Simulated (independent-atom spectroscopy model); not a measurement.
Sn₂ClF₃: ion backscattering

Material: Sn₂ClF₃, density 4.623 g/cm³ (from a DFT-relaxed cell). Simulated ion backscattering from a thin film (Rutherford cross sections with L'Ecuyer screening, mean atomic weights, no energy loss or resonances); ideal resolution, and atoms about as light as the ion give no peak.

Conditions: 1 MeV ⁴He ions, scattering angle 170°.

| energy (keV) | assignment | relative intensity | kinematic factor | cross section (b/sr) |
| --- | --- | --- | --- | --- |
| 428 | F | 4.5 | 0.4278 | 0.389 |
| 638 | Cl | 5.7 | 0.6375 | 1.48 |
| 875 | Sn | 100.0 | 0.8747 | 12.9 |
